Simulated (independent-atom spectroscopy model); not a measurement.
Ba₄Ta₂O₉: neutron scattering length density

Material: Ba₄Ta₂O₉, density 6.495 g/cm³ (from a DFT-relaxed cell). Calculated from tabulated bound coherent scattering lengths (real part) and cross sections, with absorption scaled as 1/v; nuclear scattering only.

Wavelength 10 Å.

```
Scattering length density                                : 3.20 × 10⁻⁶ Å⁻²
Critical q                                               : 0.0127 Å⁻¹
Absorption coefficient                                   : 0.940 cm⁻¹
Incoherent coefficient                                   : 0.00230 cm⁻¹
N × coherent cross section (no crystal structure)        : 0.234 cm⁻¹
1/e length, absorption and incoherent                    : 10.6 mm
X-ray scattering length density at Cu Kα (rₑNΣf₁, Henke) : 44.7 × 10⁻⁶ Å⁻²
```
